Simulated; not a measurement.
Sb (diamond, Fd-3m) under volume change, the unnamed program at the PBEsol level (PAW), scaled uniformly.

| V (Å³/atom) | E − E(relaxed) (meV/atom) | P (GPa) |
|---|---|---|
| 36.950 | … | … |
| 38.168 | 17.7 | 2.45 |
| 39.386 | … | … |
| 40.605 | 0.0 | 0.00 |
| 41.823 | 3.8 | -0.97 |
| 43.041 | 14.3 | -1.79 |
| 44.259 | 30.8 | -2.51 |

**Question.** Complete the blanks.

**Answer.** 
- 36.950, E − E(relaxed) (meV/atom): 42.0
- 36.950, P (GPa): 3.98
- 39.386, E − E(relaxed) (meV/atom): 4.2
- 39.386, P (GPa): 1.13

**Question.** What does a third-order Birch–Murnaghan fit give for V₀, B₀ and B′?

**Answer.** V₀ = 40.61 Å³/atom, B₀ = 34.8 GPa, B′ = 4.1.

The start of the workflow was typed in or built on a structure type; neither database checked (COD, Materials Project) lists it. It is not the phase usual at ambient conditions (space group No. 166). The PBEsol relaxation kept the symmetry of its start. At this level the phase is mechanically unstable. Scalar-relativistic: spin–orbit coupling is off unless named, which matters more the heavier the elements.

Potentials: the earlier of the program's two PAW sets. The files were generated under PBE; for other functionals the program regenerates the frozen cores, and for LDA and PBEsol the local potential too.
